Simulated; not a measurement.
**CaTiSbP3O12 — electric field gradients**

The cell is a Materials Project structure (computed, not necessarily an observed phase), atoms as given.

Space group R3c:H (No. 161); a = 9.0058, c = 22.1315 Å, γ = 120.00°.

```csv
site,Wyckoff,site symmetry,x,y,z
Ca,6a,3.,0.0000,0.0000,0.9971
Ti,6a,3.,0.0000,0.0000,0.1507
Sb,6a,3.,0.0000,0.0000,0.3490
P,18b,1,0.0261,0.3770,0.4165
O13,18b,1,0.2054,0.2230,0.3094
O15,18b,1,0.8490,0.3674,0.4124
O18,18b,1,0.0036,0.1959,0.4179
O21,18b,1,0.8087,0.9839,0.1949
```

One atom of each set is listed; the run and its k-mesh use a cell of 36 atoms with edges of 9.03, 9.03, 9.03 Å.

The numbers come from a DFT calculation (r2SCAN, plane waves and PAW, scalar-relativistic, 500 eV cutoff, Γ-centred 3×3×3 k-points, Fermi–Dirac smearing 0.02 eV).

C_Q = eQV_zz/h, which is 24.18 MHz for Q = 1 b and V_zz = 10²¹ V/m²; η = (V_xx − V_yy)/V_zz.

Ca-43: I = 7/2, Q = -40.80 mb; Ti-49: I = 7/2, Q = 247.0 mb; Sb-123: I = 7/2, Q = -692.0 mb; 17O: I = 5/2, Q = -25.58 mb. Quadrupole moments are those of Pyykkö's year-2017 table.

```
site  atoms                                         first shell  V_xx, V_yy, V_zz (10²¹ V/m²)     η  C_Q (MHz)
  Ca      2                                  6 O at 2.36–2.48 Å             1.86, 1.86, -3.72  0.00       3.67
  Ti      2                                  6 O at 1.92–2.19 Å             0.19, 0.19, -0.38  0.00      -2.28
  Sb      2                                  6 O at 2.12–2.32 Å            -0.97, -0.97, 1.95  0.00      -32.6
   P      6                                  4 O at 1.52–1.60 Å            -0.96, -1.69, 2.65  0.28          –
 O13      6           1 P at 1.52 Å, 1 Sb at 2.12 Å, angle 144°            -2.95, -6.45, 9.40  0.37      -5.81
 O15      6       1 P at 1.56 Å, 1 Ti at 2.19 Å, 1 Ca at 2.36 Å            -2.26, -7.44, 9.70  0.53      -6.00
 O18      6  1 P at 1.54 Å, 1 Sb at 2.32 Å; also 1 Ca at 2.48 Å            -3.18, -6.79, 9.97  0.36      -6.17
 O21      6           1 P at 1.60 Å, 1 Ti at 1.92 Å, angle 161°           -4.91, -5.93, 10.84  0.09      -6.70
```

An axis of threefold or higher order runs through Ca, Ti and Sb, so V_zz lies along it and η is zero. At O13 and O18 V_zz points along the shorter of its two bonds, to P (within 8°) in each case. At O21 V_zz points along the line of its two bonds (within 4°).

P has no stable isotope with a ground-state quadrupole moment in the table, so no C_Q is given.

The largest force is 0.6 eV/Å, so the atoms aren't at the calculated equilibrium and relaxing them would move these values. Without spin–orbit coupling (the program notes it for Sb) the gradients can shift by some per cent, and by up to a factor of two, as the program warns. With these PAW files V_zz is typically within 2 to 3 % of all-electron values, but misses above 10 % occur on Sb. With a gap of 0.2 eV on this mesh, small gradients can still move by 0.1 × 10²¹ V/m² or more as the k-mesh gets denser.

Run time: the run behind this (36 atoms in its input) took 4.7 min of wall time on one thread of Arm Neoverse V1. Command: `dft run input.yaml --threads 1 --pin off --max-ram 2560MiB --backend cpu --events-out ev --progress --plain --runs-dir out`. The host was shared, so the time is rough. The program was a development build.
